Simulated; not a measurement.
TaAs:
```
TaAs
1.0
    3.17893     0.00000     0.00000
    0.00000     3.17893     0.00000
    0.00000     0.00000     3.17893
Ta As
1 1
Direct
  0.00000   0.00000   0.00000
  0.50000   0.50000   0.50000
```

This is the PBEsol-relaxed structure.

Question: All from DFT-PBEsol with PAW potentials, unless another level is named. Give the Poisson's ratio.

Answer: 0.22.

Question: Next, the elastic constants (relaxed ions, GPa)?

Answer: C11 = 380, C12 = 102, C44 = 128.

Question: And the highest zone-centre frequency?

Answer: 165 cm^-1.

Space group Pm-3m (CsCl type). The cell is a constructed one: a structure type filled with these elements; neither database checked (COD, Materials Project) lists it. It is not the phase usual at ambient conditions (space group No. 109). Symmetry was held in the PBEsol relaxation; of distortions, only those at the zone centre were tested. The run is not spin-polarised. As this level gives no gap, shear constants depend on the k-mesh and smearing (Fermi–Dirac, 0.1 eV here). As this level gives no gap, phonon frequencies hold no LO–TO term and depend on the k-mesh and smearing (Fermi–Dirac, 0.1 eV here). Spin–orbit coupling is left out wherever it is not named.

Potentials: the earlier of the program's two PAW sets. The files were generated under PBE; for other functionals the program regenerates the frozen cores, and for LDA and PBEsol the local potential too.
